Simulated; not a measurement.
The relaxed structure here is a generated cell of Te: the first start was made by placing the elements on the sites of a structure type, and the end was not matched to a known phase here, so it may be hypothetical. Known forms of Te include space group No. 152.

A relaxed structure of Te. Space group Im-3m (No. 229), bcc (W type). These are PBEsol (plane waves to 420 eV, PAW, scalar-relativistic) values and carry that method's errors.

```cif
data_Te
_chemical_formula_sum 'Te1'
_space_group_name_H-M_alt 'P 1'
_space_group_IT_number 1
_cell_length_a 3.27315
_cell_length_b 3.27315
_cell_length_c 3.27315
_cell_angle_alpha 109.460
_cell_angle_beta 109.460
_cell_angle_gamma 109.493
loop_
_space_group_symop_operation_xyz
  'x, y, z'
loop_
_atom_site_label
_atom_site_type_symbol
_atom_site_fract_x
_atom_site_fract_y
_atom_site_fract_z
_atom_site_occupancy
Te1 Te 0.00000 0.00000 0.00000 1
```

| Property | Value |
|---|---|
| Volume per atom | 26.99 Å³ |
| Band gap | zero (metallic) |
| Density of states at the Fermi level | about 0.76 states/eV/atom (0.05 eV Fermi–Dirac broadening, 17×17×17 k-mesh) |
| Shortest distances | Te–Te 3.27 Å |
| k-mesh | 17×17×17 |

No spin polarisation in the result.

The run could not lower the symmetry of its start; a shaken copy of this end point relaxes with PBEsol to Pm-3m (No. 221), 0.21 eV/atom lower.
